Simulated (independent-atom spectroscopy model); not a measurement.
## Neutron scattering length density of Mg₂TiIn₃S₈

Material: Mg₂TiIn₃S₈, density 3.697 g/cm³ (from a DFT-relaxed cell). Calculated from tabulated bound coherent scattering lengths (real part) and cross sections, with absorption scaled as 1/v; nuclear scattering only. The compound holds a resonant absorber, so the scattering length and the 1/v rule are uncertain.

Wavelength 4.75 Å.

```
Scattering length density                                : 1.35 × 10⁻⁶ Å⁻²
Critical q                                               : 0.00824 Å⁻¹
Absorption coefficient                                   : 4.99 cm⁻¹
Incoherent coefficient                                   : 0.0150 cm⁻¹
N × coherent cross section (no crystal structure)        : 0.0738 cm⁻¹
1/e length, absorption and incoherent                    : 2.00 mm
X-ray scattering length density at Cu Kα (rₑNΣf₁, Henke) : 29.2 × 10⁻⁶ Å⁻²
```
